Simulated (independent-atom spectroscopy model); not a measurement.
Angle-resolved photoemission from 0.4 nm La on GaN

Model calculation of the angle-resolved photoelectron peak ratio of a uniform film on a substrate, with effective attenuation lengths from TPP-2M inelastic mean free paths (nominal band gaps) corrected for elastic scattering by the single-scattering albedo, Dirac-Hartree-Slater cross sections, magic-angle geometry in the dipole approximation. Angles are from the surface normal. Film La (5.76 g/cm³) on GaN (6.15 g/cm³), photon energy 1486.7 eV, peaks La 3d5/2 (film) and Ga 2p3/2 (substrate).

Attenuation lengths: 1.21 nm for the film peak in the film, 0.807 nm for the substrate peak in the film and 0.707 nm in the substrate.

The ratio is R = R∞·[1 − exp(−d/(L_f cos θ))]/exp(−d/(L_s cos θ)), with L_f and L_s the first two lengths and R∞ = 1.242 the ratio of the bulk signals, which holds the third.

```csv
emission angle (°),film/substrate ratio
0,0.575
10,0.587
20,0.626
30,0.700
40,0.833
45,0.937
50,1.08
55,1.29
```
